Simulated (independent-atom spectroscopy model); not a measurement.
Model calculation of the specular X-ray reflectivity by Parratt recursion with Névot-Croce roughness and Henke factors; no beam divergence or background; θ is the grazing angle of incidence, not 2θ. Photon energy 8047.8 eV (λ = 1.5406 Å).

**Question.** A film of W lies on Si (density 2.33 g/cm³, roughness 0.25 nm). What thickness, density and surface roughness give this curve?

(θ (°), log₁₀ R): (0.100, -0.01), (0.150, -0.02), (0.200, -0.03), (0.250, -0.04), (0.300, -0.06), (0.350, -0.08), (0.400, -0.11), (0.450, -0.16), (0.500, -0.25), (0.550, -0.41), (0.600, -0.72), (0.650, -1.29), (0.700, -2.32), (0.750, -1.98), (0.800, -1.62), (0.850, -1.54), (0.900, -1.62), (0.950, -1.82), (1.000, -2.17), (1.050, -2.78), (1.100, -3.99), (1.150, -3.03), (1.200, -2.60), (1.250, -2.44), (1.300, -2.43), (1.350, -2.52), (1.400, -2.72), (1.450, -3.08), (1.500, -3.73), (1.550, -5.76), (1.600, -3.78), (1.650, -3.33), (1.700, -3.15), (1.750, -3.11), (1.800, -3.18), (1.850, -3.34), (1.900, -3.63), (1.950, -4.16), (2.000, -5.41), (2.050, -4.63), (2.100, -4.05), (2.150, -3.81), (2.200, -3.72), (2.250, -3.74), (2.300, -3.85), (2.350, -4.07), (2.400, -4.44), (2.450, -5.07), (2.500, -5.34), (2.550, -4.76)

**Answer.** The curve was made with thickness 9.09 nm, density 16.93 g/cm³ and roughness 0.41 nm. In a fit the fringe spacing fixes the thickness, the fringe contrast, and the critical angle where the film's is the higher one, the density, and the decay at high angle the roughness. Three successive clear minima on this grid, from 1.55° to 2.5°, give λ/(2Δsin θ) ≈ 9.3 nm without a refraction correction.
